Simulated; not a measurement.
Data:

Ni3SnN:
```yaml
crystal:
  lattice:
    - [3.84814, 0.00000, 0.00000]
    - [0.00000, 3.84814, 0.00000]
    - [0.00000, 0.00000, 3.84814]
  atoms:
    - { symbol: Ni, position: [0.00000, 0.50000, 0.50000] }
    - { symbol: Ni, position: [0.50000, 0.00000, 0.50000] }
    - { symbol: Ni, position: [0.50000, 0.50000, 0.00000] }
    - { symbol: Sn, position: [0.00000, 0.00000, 0.00000] }
    - { symbol: N, position: [0.50000, 0.50000, 0.50000] }
```

This is the PBEsol-relaxed structure.

Task: All from DFT-PBEsol with PAW potentials, unless another level is named. Estimate the electronic character.

Result: metallic (no gap).

Task: And the formation energy from the elements (no fitted shifts)?

Result: -75 meV/atom.

Task: Give the density of states at the Fermi level.

Result: 0.86 states/eV per atom (mean over ±0.08 eV).

Task: And the gap with spin–orbit coupling?

Result: none (metallic).

Space group Pm-3m (anti-perovskite). The workflow started from a Materials Project entry (that database holds measured and hypothetical structures alike); the Crystallography Open Database copy checked does not list it. Whether it is the stable phase at ambient conditions was not checked. The cell was relaxed with PBEsol under the symmetry of its start. At this level the phase is dynamically unstable (imaginary phonons). No spin polarisation was allowed. With an odd number of electrons in the cell and no spin polarisation, the count alone makes it a metal. The references are the lowest solids computed at this level, not always the standard phases (solids in place of the gases). Spin–orbit coupling is left out wherever it is not named.

Potentials: the later of the program's two PAW sets.
